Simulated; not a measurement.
Au:
Space group Fd-3m, origin choice 1 (No. 227); a = 6.027 Å, b = 6.027 Å, c = 6.027 Å, α = 90.00°, β = 90.00°, γ = 90.00°

```csv
atom,site,symmetry,x,y,z
Au,8b,-43m,0.5000,0.5000,0.5000
```
(The calculation used a cell of 2 atoms; values per cell refer to that cell.)

Relaxed with PBEsol.

Q: Which orbitals make up the states near the Fermi level in plane-wave PAW PBEsol?

A: Within 0.5 eV of the Fermi level: Au 6s 52 %, Au 5d 40 %, outside the projected shells 7 %. Projections are on Löwdin-orthogonalised atomic valence shells; empty p or d shells of many metals are not among them.

Q: Tabulate the density of states.

A: States/eV per cell of 2 atoms, in 0.25 eV bins, energy from the Fermi level.

| E (eV) | total | Au 5d | Au 6s | Au 5p |
|---|---|---|---|---|
| -6.50 | 0.00 | 0.00 | 0.00 | 0.00 |
| -6.25 | 0.11 | 0.00 | 0.10 | 0.00 |
| -6.00 | 0.24 | 0.01 | 0.23 | 0.00 |
| -5.75 | 0.36 | 0.02 | 0.33 | 0.00 |
| -5.50 | 0.50 | 0.05 | 0.44 | 0.00 |
| -5.25 | 0.72 | 0.11 | 0.60 | 0.00 |
| -5.00 | 1.34 | 0.40 | 0.92 | 0.00 |
| -4.75 | 10.36 | 9.13 | 1.19 | 0.01 |
| -4.50 | 11.93 | 10.62 | 1.26 | 0.01 |
| -4.25 | 6.65 | 6.15 | 0.47 | 0.01 |
| -4.00 | 4.06 | 4.03 | 0.02 | 0.00 |
| -3.75 | 4.76 | 4.62 | 0.11 | 0.01 |
| -3.50 | 4.88 | 4.46 | 0.37 | 0.01 |
| -3.25 | 3.32 | 3.04 | 0.25 | 0.01 |
| -3.00 | 2.62 | 2.45 | 0.13 | 0.00 |
| -2.75 | 3.55 | 3.41 | 0.09 | 0.00 |
| -2.50 | 3.33 | 3.23 | 0.06 | 0.00 |
| -2.25 | 4.49 | 4.33 | 0.08 | 0.01 |
| -2.00 | 2.24 | 2.16 | 0.05 | 0.00 |
| -1.75 | 1.46 | 1.31 | 0.12 | 0.00 |
| -1.50 | 4.38 | 4.08 | 0.24 | 0.01 |
| -1.25 | 6.70 | 6.37 | 0.25 | 0.01 |
| -1.00 | 6.27 | 5.88 | 0.32 | 0.01 |
| -0.75 | 1.28 | 0.85 | 0.38 | 0.00 |
| -0.50 | 1.02 | 0.56 | 0.41 | 0.00 |
| -0.25 | 0.96 | 0.48 | 0.44 | 0.00 |
| 0.00 | 0.85 | 0.35 | 0.44 | 0.00 |
| 0.25 | 0.60 | 0.17 | 0.35 | 0.00 |
| 0.50 | 1.26 | 0.32 | 0.80 | 0.00 |
| 0.75 | 0.78 | 0.18 | 0.50 | 0.00 |
| 1.00 | 0.63 | 0.13 | 0.40 | 0.00 |
| 1.25 | 0.53 | 0.10 | 0.34 | 0.00 |
| 1.50 | 0.45 | 0.08 | 0.29 | 0.00 |
| 1.75 | 0.40 | 0.06 | 0.26 | 0.00 |
| 2.00 | 0.35 | 0.05 | 0.23 | 0.00 |
| 2.25 | 0.44 | 0.05 | 0.20 | 0.00 |
| 2.50 | 0.83 | 0.06 | 0.20 | 0.00 |
| 2.75 | 0.87 | 0.05 | 0.18 | 0.00 |
| 3.00 | 0.83 | 0.04 | 0.17 | 0.00 |
| 3.25 | 0.86 | 0.04 | 0.16 | 0.00 |
| 3.50 | 0.92 | 0.04 | 0.14 | 0.00 |
| 3.75 | 1.05 | 0.03 | 0.14 | 0.00 |
| 4.00 | 1.04 | 0.03 | 0.12 | 0.00 |
| 4.25 | 1.01 | 0.03 | 0.11 | 0.00 |
| 4.50 | 0.98 | 0.02 | 0.10 | 0.00 |
| 4.75 | 0.96 | 0.02 | 0.09 | 0.00 |

The start of the workflow was typed in or built on a structure type; neither database checked (COD, Materials Project) lists it. It is not the phase usual at ambient conditions (space group No. 225). The PBEsol relaxation kept the symmetry of its start. At this level the phase is mechanically unstable. Scalar-relativistic: spin–orbit coupling is off unless named, which matters more the heavier the elements.

Potentials: the earlier of the program's two PAW sets. The files were generated under PBE; for other functionals the program regenerates the frozen cores, and for LDA and PBEsol the local potential too.
